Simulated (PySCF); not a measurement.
## What different calculations give for C3H6OS (SMILES C[C@@H]1OCS1)

**Molecular properties.** Dipole moment: 0.43 D (PBE/def2-TZVP, PySCF) [1]. Dipole moment: 0.48 D (r2SCAN/def2-TZVP, PySCF) [1]. Highest occupied level: -5.30 eV (PBE/def2-TZVP, PySCF) [1]. Highest occupied level: -5.53 eV (r2SCAN/def2-TZVP, PySCF) [1]. Mean static polarisability: 58.5 bohr³ (PBE/def2-TZVP, PySCF) [1]. Mean static polarisability: 57.3 bohr³ (r2SCAN/def2-TZVP, PySCF) [1]. Orbital gap: 3.88 eV (PBE/def2-TZVP, PySCF) [1]. Orbital gap: 4.33 eV (r2SCAN/def2-TZVP, PySCF) [1].

[1] gas phase, geometry PBE0-D3(BJ)/def2-SVP.

Each value carries the errors of the level beside it; levels differ from row to row.
